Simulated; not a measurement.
AgI:
```
AgI
1.0
    0.00000     2.99262     2.99262
    2.99262     0.00000     2.99262
    2.99262     2.99262     0.00000
Ag I
1 1
Direct
  0.00000   0.00000   0.00000
  0.50000   0.50000   0.50000
```

Relaxed with PBEsol. Special points in fractions of this cell's reciprocal vectors: Γ (0.000, 0.000, 0.000); X (0.500, 0.000, 0.500); U (0.625, 0.250, 0.625); K (0.375, 0.375, 0.750); L (0.500, 0.500, 0.500); W (0.500, 0.250, 0.750).

Q: List the band energies nearest the valence-band maximum at these points for plane-wave PAW PBEsol with spin–orbit coupling.

A: In eV from the valence-band maximum; about four levels below and three above (degenerate sets whole), none deeper than 8.9 eV; points with the same levels are listed once.

```
k                    below                          above
-  -----------------------  -----------------------------
Γ  -1.42 -1.42 -1.42 -1.42  0.70 0.70 7.80 7.80 7.80 7.80
X  -2.99 -2.99 -2.72 -2.72            0.14 0.14 5.08 5.08
U  -2.82 -2.82 -1.72 -1.72            1.66 1.66 5.64 5.64
L    -0.50 -0.50 0.00 0.00            2.78 2.78 4.77 4.77
W  -2.88 -2.88 -2.45 -2.45            2.87 2.87 5.57 5.57
```

Space group Fm-3m (rock salt). This is a known high-pressure phase of the composition, computed here at zero pressure and temperature. Symmetry was held in the PBEsol relaxation; its stability against distortions is not shown here. No spin polarisation was allowed.

Potentials: the later of the program's two PAW sets.
